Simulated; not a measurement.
A short materials screen. A metal film that reacts with Ge consumes substrate; on a shallow junction the depth consumed per thickness of contact matters as much as the driving force.

NiGe serves as the reference. 5 nm of metal is deposited and fully reacted. All products have no gap at this level.

Methods, by column: volume per atom: r²SCAN, relaxed cell; metal volume, Ge volume: r²SCAN, the element in its room-temperature structure; ΔH_f: r²SCAN, 0 K, against the elements in the same set-up, no fitted corrections.

Runs started from generated or typed cells of the structure named: NiGe; PtGe. Whether these are the forms stable at ambient conditions was not checked: Fe3Ge (P6₃/mmc, hP8); TiGe2 (Fddd, oF24). No claim is made that these are known or stable phases: Hf5Ge3 (P6₃/mcm, hP16). Over 15 meV/atom above the lowest phase of their formula at hand: Fe3Ge (P6₃/mmc, hP8) (36 meV/atom, r²SCAN). Magnetic states: Fe3Ge (P6₃/mmc, hP8) ferromagnetic, the lowest of the collinear orders tried. Functionals of the SCAN family are commonly reported to give itinerant 3d magnets too large moments and volumes. Run without spin polarisation: NiGe. Spin–orbit coupling is left out unless named. No other phase of the formula is at hand at the same level beside Hf5Ge3 (P6₃/mcm, hP16), TiGe2 (Fddd, oF24). ΔH_f counts from the lowest computed solid of each element: Fe (Im-3m, ferromagnetic), Ge (Fd-3m), Hf (P6_3/mmc), Ni (Fm-3m, ferromagnetic), Pt (Fm-3m), Ti (P6/mmm, which r²SCAN puts below the usual hcp form).

| crystal | Ge atoms per metal atom | V (Å³/atom) | V of the metal (Å³/atom) | V of Ge (Å³/atom) | ΔH_f (eV/atom) |
|---|---|---|---|---|---|
| Fe3Ge (P6₃/mmc, hP8) | 0.333 | 12.26 | 11.78 | 22.83 | −0.040 |
| NiGe (Pnma), reference | 1.000 | 13.30 | 10.52 | 22.83 | −0.265 |
| Hf5Ge3 (P6₃/mcm, hP16) | 0.600 | 18.95 | 22.35 | 22.83 | −0.737 |
| TiGe2 (Fddd, oF24) | 2.000 | 15.82 | 17.31 | 22.83 | −0.396 |
| PtGe (Pnma) | 1.000 | 16.41 | 15.29 | 22.83 | −0.475 |

Model: Ge consumed = metal thickness × y × V(Ge)/V(metal); product = metal thickness × (1 + y) × V/V(metal); ratio = consumed/product; volume change = product/(metal + consumed) − 1.

Task: Work out Ge consumed, product thickness, Ge consumed per nm of product and volume change for Fe3Ge (P6₃/mmc, hP8).

Result: 
- Ge consumed: 5 × 0.333 × 22.83/11.78 = 3.23 nm
- product thickness: 5 × (1 + 0.333) × 12.26/11.78 = 6.94 nm
- Ge consumed per nm of product: 3.23/6.94 = 0.47
- volume change: 100 × (6.94/(5 + 3.23) − 1) = −16 %

Task: Rank all rows by Ge consumed per nm of product, lowest first.

Result: The same steps for every row:

| crystal | Ge consumed (nm) | product thickness (nm) | consumed per nm of product | volume change (%) |
|---|---|---|---|---|
| Fe3Ge (P6₃/mmc, hP8) | 3.23 | 6.94 | 0.47 | −16 |
| NiGe (Pnma), reference | 10.85 | 12.64 | 0.86 | −20 |
| Hf5Ge3 (P6₃/mcm, hP16) | 3.06 | 6.78 | 0.45 | −16 |
| TiGe2 (Fddd, oF24) | 13.19 | 13.71 | 0.96 | −25 |
| PtGe (Pnma) | 7.47 | 10.73 | 0.70 | −14 |

By Ge consumed per nm of product (lowest first): Hf5Ge3 (P6₃/mcm, hP16) (0.45 ± 0.014) ≈ Fe3Ge (P6₃/mmc, hP8) (0.47 ± 0.015), PtGe (0.70 ± 0.022), NiGe (0.86 ± 0.027), TiGe2 (Fddd, oF24) (0.96 ± 0.030). The ± follows from allowances picked for this note (volume per atom 1 %, 3 % for the model), carried to first order and added in quadrature; ≈ joins neighbours closer than their two ± added in quadrature. At the edge of that rule, so that a last digit could turn the call: Fe3Ge (P6₃/mmc, hP8) and Hf5Ge3 (P6₃/mcm, hP16). 3 of the 4 others clearly beat the reference on this figure.

Which phase forms first is kinetic; barrier heights, resistivities and agglomeration are not treated. Phases over 50 meV/atom above the lowest one at hand were not drawn (by r²SCAN where it compared them, else by the largest value; a layered or molecular lowest phase counts only with a dispersion term); other phases could lie lower still. Values belong to the structures named, which need not be the stable ones; other polymorphs differ. Rows were sampled with a lean to familiar crystals, related or not, whatever their agreement with measurement; tables with many equal figures were not kept. Limits of the draw: ΔH_f under −0.03 eV/atom; for ΔH_f, runs without a dispersion term and no Mn. As a rule kept out of such tables: 4f compounds, open-shell compounds run without a Hubbard term, cells found unstable in the tests at hand, cells close to a higher symmetry, and runs set to a pressure or over 12 % in volume from the crystal's fullest run.
